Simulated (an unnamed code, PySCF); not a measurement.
**What different calculations give for H3FSi (SMILES F[SiH3])**

**Molecular properties.** Dipole moment: 1.34 D (CAM-B3LYP/def2-TZVPD, PySCF) [1]. Dipole moment: 1.29 D (PBE0/def2-TZVPD, PySCF) [1]. Highest occupied level: -11.26 eV (CAM-B3LYP/def2-TZVPD, PySCF) [1]. Highest occupied level: -9.80 eV (PBE0/def2-TZVPD, PySCF) [1]. Mean static polarisability: 28.5 bohr³ (CAM-B3LYP/def2-TZVPD, PySCF) [1]. Mean static polarisability: 28.6 bohr³ (PBE0/def2-TZVPD, PySCF) [1]. Orbital gap: 11.79 eV (CAM-B3LYP/def2-TZVPD, PySCF) [1]. Orbital gap: 9.47 eV (PBE0/def2-TZVPD, PySCF) [1]. Atomisation energy: 381.8 kcal/mol (CCSD(T)/CBS(cc-pV(Q+d)Z,cc-pV(5+d)Z) + [CCSDT(Q) - CCSD(T)]/cc-pV(T+d)Z + [CCSDTQ - CCSDT(Q)]/cc-pV(D+d)Z + core + X2C, the unnamed code) [2]. Atomisation energy De: 1602.8 kJ/mol (CCSD(T)/CBS(cc-pV(Q+d)Z,cc-pV(5+d)Z), the unnamed code) [3].

[1] gas phase, geometry r2SCAN-D4/def2-TZVP. [2] electronic, to ground-state atoms. No spin-orbit coupling. [3] geometry B3LYP-D3(BJ)/def2-TZVP (unnamed code). Frozen core, no spin-orbit coupling.

Levels differ between rows, so values are not all on one footing.
